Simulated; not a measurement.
Clean, relaxed (110) surface of Al, space group Fm-3m (No. 225) (top face towards +c; atoms held fixed, by place in the list: 1, 2, 3):

```
CELL_PARAMETERS angstrom
2.83943 0.00000 0.00000
0.00000 4.01556 0.00000
0.00000 0.00000 24.09857
ATOMIC_POSITIONS crystal
Al 0.50000 0.50000 0.35272
Al 0.00000 0.00000 0.41163
Al 0.50000 0.50000 0.47054
Al 0.00000 0.00000 0.52668
Al 0.50000 0.50000 0.58819
Al 0.00000 0.00000 0.64049
```

Method: DFT PBEsol, scalar-relativistic, plane waves, PAW. Plane waves to 420 eV, a k mesh through Γ of 10×7×1 on the computed 6-atom cell and Gaussian smearing (0.10 eV); no spin polarisation. The cell repeats along c with a dipole correction in the vacuum.

CH is put at the hollow (over Al) at (0.50, 0.50) site, one adsorbate per 11.4 Å², and relaxed. E_ads counts from the clean slab and the free adsorbate (spin-polarised where it has unpaired electrons); negative means bound. Heights count from the highest slab atom after relaxation. Bonded neighbours lie within 1.25 times the sum of covalent radii (1.35 for H) and, on that scale, within 12 % of the closest. With the adsorbate the cell is lengthened along c to keep the vacuum.

(1) How strongly does it bind, and where does its anchoring atom end?

(2) How high does its anchoring atom sit over the highest slab atom, and what is the shortest contact with the surface?

(3) The clean face has a work function of 3.90 eV. How does the adsorbate change it?

(4) Does the adsorbate stay in one piece?

Each end is the local minimum or symmetric point that its start leads to. The slab is only 7.1 Å thick, so the energies aren't converged with thickness.

For at least one of the starts the bottom face's work function also shifts by over 0.1 eV: the slab is too thin to screen the adsorbate, so the work functions aren't converged with thickness.

The adsorbed runs have no spin polarisation, so weakly bound open-shell ends lie too high.

## Answers

(1) -5.28 eV; at (0.50, 0.50), 1 bonded neighbour (Al).

(2) 0.39 Å; C–Al 1.96 Å.

(3) By -1.03 eV.

(4) Yes.

Wall-clock times, where recorded: PBEsol cell relaxation, 1.8 s on 4 threads; PBEsol relaxation (5 runs, 2 to 8 atoms), 24 s to 5.3 min each on one thread. They ran on various Arm Neoverse and Intel Xeon processors (where recorded). Launch command of the longest: `dft run input.yaml --threads 1 --pin off --max-ram 2560MiB --backend cpu --events-out ev --progress --plain --runs-dir out`. Each time covers all that its run computed. Some hosts were shared, so the times are rough. The program was a development build.
